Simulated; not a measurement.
## ThPt (CrB-type structure)

Level of theory: DFT, PBEsol, scalar-relativistic, no spin polarisation; plane waves to 420 eV with PAW datasets, 8×8×8 k-mesh, Gaussian smearing of 0.05 eV. The datasets are the program's generated set soft_2.

```
CELL_PARAMETERS angstrom
1.94482 -5.54860 0.00000
1.94482 5.54860 0.00000
0.00000 0.00000 4.42722
ATOMIC_POSITIONS crystal
Th 0.86371 0.13629 0.25000
Th 0.13629 0.86371 0.75000
Pt 0.59526 0.40474 0.25000
Pt 0.40474 0.59526 0.75000
```

This is a trial structure made by placing the elements on a prototype's sites, so it needn't be the stable form.

The cell is relaxed to zero pressure at this level.

The cell has space group Cmcm (read at 0.01 Å). In it the stress is 0.00, 0.01, -0.01, 0.00, 0.00, 0.00 GPa and the largest force component 0.003 eV/Å. Each change below starts from this cell, without further relaxation. Stress is in GPa, positive in compression, in the order xx, yy, zz, yz, xz, xy; energies are counted from the cell above and are free energies with the smearing's entropy, which match forces and stress in a metal.

Question: What happens when atom 4 (Pt) is moved by 0.02 Å along x?

Answer: The energy changes by 0.8 meV per cell, and the force on it along the shift is -0.084 eV/Å (−F/u = 4.22 eV/Å²). Stress: 0.00, 0.01, 0.00, 0.00, 0.00, 0.08.
```tsv
atom	Fx (eV/Å)	Fy	Fz
Th1	0.066	-0.002	0.000
Th2	0.030	0.003	0.000
Pt3	-0.012	0.000	0.000
Pt4	-0.084	0.000	0.000
```

Question: What stress follows from an engineering strain of -1 % in xz, atoms carried along?

Answer: 0.02, 0.02, 0.00, 0.00, 0.24, 0.00 GPa; the energy changes by 0.7 meV per cell.
The change of the stress over the strain gives a clamped-atom stiffness of about 24 GPa for this component.

Scalar-relativistic only: spin–orbit splittings of the heavy atoms' levels are missing.

Timing: 3 timed runs behind this (PBEsol single point; inputs of 4 atoms) took 8.7 to 29 s of wall time each, on 4 threads (processor not recorded). The program was a development build.
